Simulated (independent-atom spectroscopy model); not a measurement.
Simulated: angle-resolved photoelectron peak ratio of a uniform film on a substrate, with effective attenuation lengths from TPP-2M inelastic mean free paths (nominal band gaps) corrected for elastic scattering by the single-scattering albedo, Dirac-Hartree-Slater cross sections, magic-angle geometry in the dipole approximation. Angles are from the surface normal. Film GaN (5.69 g/cm³) on SiC (3.21 g/cm³), photon energy 5414.7 eV, peaks Ga 2s (film) and Si 1s (substrate).

Attenuation lengths: 5.56 nm for the film peak in the film, 4.91 nm for the substrate peak in the film and 5.94 nm in the substrate.

Task: The model is R = R∞·[1 − exp(−d/(L_f cos θ))]/exp(−d/(L_s cos θ)), with L_f and L_s the lengths of the film and substrate peaks in the film, and R∞ = 0.6934 the ratio of the two bulk signals. How thick is the film?

| emission angle (°) | film/substrate ratio |
| --- | --- |
| 0 | 0.440 |
| 10 | 0.449 |
| 20 | 0.477 |
| 30 | 0.533 |
| 40 | 0.632 |
| 45 | 0.709 |
| 50 | 0.817 |
| 55 | 0.973 |

Result: d = 2.6 nm. At normal emission 1 − exp(−d/L_f) = 0.373 and exp(−d/L_s) = 0.589, which gives R ≈ 0.440.
